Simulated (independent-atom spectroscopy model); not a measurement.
# X-ray reflectivity of CaF₂ / In / InP / SiO₂

Simulated: specular X-ray reflectivity by Parratt recursion with Névot-Croce roughness and Henke factors; no beam divergence or background; θ is the grazing angle of incidence, not 2θ. Photon energy 8047.8 eV; layers from the top.

| layer | density (g/cm³) | thickness (nm) | roughness of its top (nm) |
| --- | --- | --- | --- |
| CaF₂ | 3.18 | 6.04 | 0.91 |
| In | 6.96 | 6.05 | 0.45 |
| InP | 4.3 | 10.2 | 0.87 |
| SiO₂ | 2.2 | substrate | 0.63 |

| θ (°) | log₁₀ R |
| --- | --- |
| 0.09 | -0.01 |
| 0.13 | -0.02 |
| 0.17 | -0.03 |
| 0.21 | -0.05 |
| 0.25 | -0.08 |
| 0.29 | -0.16 |
| 0.33 | -0.41 |
| 0.37 | -0.90 |
| 0.41 | -1.34 |
| 0.45 | -1.64 |
| 0.49 | -1.82 |
| 0.53 | -1.84 |
| 0.57 | -1.92 |
| 0.61 | -2.16 |
| 0.65 | -2.48 |
| 0.69 | -2.58 |
| 0.73 | -2.58 |
| 0.77 | -2.73 |
| 0.81 | -3.12 |
| 0.85 | -3.55 |
| 0.89 | -3.30 |
| 0.93 | -3.11 |
| 0.97 | -3.15 |
| 1.01 | -3.37 |
| 1.05 | -3.76 |
| 1.09 | -4.26 |
| 1.13 | -4.57 |
| 1.17 | -4.39 |
| 1.21 | -4.11 |
| 1.25 | -3.95 |
| 1.29 | -3.94 |
| 1.33 | -4.10 |
| 1.37 | -4.44 |
| 1.41 | -4.78 |
| 1.45 | -4.64 |
| 1.49 | -4.47 |
| 1.53 | -4.48 |
| 1.57 | -4.67 |
| 1.61 | -4.98 |
| 1.65 | -5.19 |
| 1.69 | -5.08 |
| 1.73 | -4.95 |
| 1.77 | -4.94 |
| 1.81 | -5.03 |
| 1.85 | -5.22 |
| 1.89 | -5.48 |
| 1.93 | -5.67 |
| 1.97 | -5.61 |
| 2.01 | -5.48 |
| 2.05 | -5.43 |

The reflectivity stays below one half from 0.33° on. Away from its ends the grid shows 5 minima deeper than 0.02 in log₁₀ R, and log₁₀ R is -5.4 at 2.05°.
